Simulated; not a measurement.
A starting guess for Si2Mo:

```yaml
crystal:
  lattice:
    - [-1.60320, 1.60320, 3.92390]
    - [1.60320, -1.60320, 3.92390]
    - [1.60320, 1.60320, -3.92390]
  atoms:
    - { symbol: Mo, position: [0.00000, 0.00000, 0.00000] }
    - { symbol: Si, position: [0.33530, 0.33530, 0.00000] }
    - { symbol: Si, position: [0.66470, 0.66470, 0.00000] }
```

What pressure and largest force component does DFT-r²SCAN with PAW potentials find here?

-1.5 GPa and 0.05 eV/Å.

Cell and atoms are relaxed under the start's symmetry. What changes?

The volume shrinks by 0.6 % and the energy changes by -1 meV/atom; space group I4/mmm. Structure at the end of this first relaxation, on a coarse k-mesh:
```yaml
crystal:
  lattice:
    - [-1.60120, 1.60120, 3.90839]
    - [1.60120, -1.60120, 3.90839]
    - [1.60120, 1.60120, -3.90839]
  atoms:
    - { symbol: Mo, position: [0.00000, 0.00000, 0.00000] }
    - { symbol: Si, position: [0.33549, 0.33549, 0.00000] }
    - { symbol: Si, position: [0.66451, 0.66451, 0.00000] }
```

Symmetry was held in the r²SCAN relaxation. The run is not spin-polarised.

Potentials: the later of the program's two PAW sets.
